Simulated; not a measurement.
**Question.** NiO (nearly rock salt, space group No. 166) is relaxed with PBEsol (plane waves, PAW). What lattice parameters of the conventional cell result?

**Answer.** a = 2.923 Å, c = 7.087 Å.

These are the values of the symmetrised chemical cell, which ignores spin; the antiferromagnetic cell is twice as long along c.

**Question.** Is it a metal or does it have a gap at this level?

**Answer.** A gap of 0.72 eV, indirect.

Space group R-3m (nearly rock salt). The cell lies within 0.08 Å of space group Fm-3m (rock salt), and the small rhombohedral distortion away from it is caused by the antiferromagnetic order. Symmetry was held in the PBEsol relaxation, as lowered by the spin order. The final state is antiferromagnetic, chosen from 3 collinear starts compared on coarse meshes (ties went to the first, and starts can fall back to one state), not a proven ground state. Textbook magnetic order: antiferromagnetic. No Hubbard U is applied.

Potentials: the later of the program's two PAW sets.
